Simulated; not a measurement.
Formation energies in the Cu–Zr system, lowest calculated structure of each composition. Computed with PBEsol (plane waves to 420 eV, PAW, scalar-relativistic). Element references, the lowest calculated here: Cu (Fm-3m), Zr (P6/mmm, not the ambient form). The ZrCu cell is hypothetical, relaxed from a distorted start; it is not the known CsCl-type phase.

| phase | x(Zr) | space group | E_f (eV/atom) | above hull (eV/atom) |
|---|---|---|---|---|
| Cu | 0.000 | Fm-3m | 0.00 | 0.00 |
| ZrCu5 | 0.167 | F-43m | -0.14 | 0.00 |
| ZrCu | 0.500 | P-1 | -0.16 | 0.00 |
| Zr | 1.000 | P6/mmm | 0.00 | 0.00 |

On the hull of these phases alone: ZrCu, ZrCu5.

Q: Work out the energy of ZrCu against the hull of the other phases.

A: At x(Zr) = 0.500 the tie line joins ZrCu5 and Zr; the lever rule gives atom fractions 0.60 and 0.40. The mixture has E_f = 0.60 × (-0.14) + 0.40 × (0.00) = -0.08 eV/atom, and ZrCu has -0.16. So ZrCu → 0.2 ZrCu5 + 0.8 Zr costs 0.08 eV/atom: ZrCu is stable against it.

Hull of the energies calculated here, no anion corrections, zero temperature, no zero-point energy; known compounds such as Zr2Cu and Zr7Cu10 are not included, so ZrCu's place on this hull does not show that it is stable in the full system. Values are rounded to 0.01 eV/atom. The compounds carry no spin polarisation.
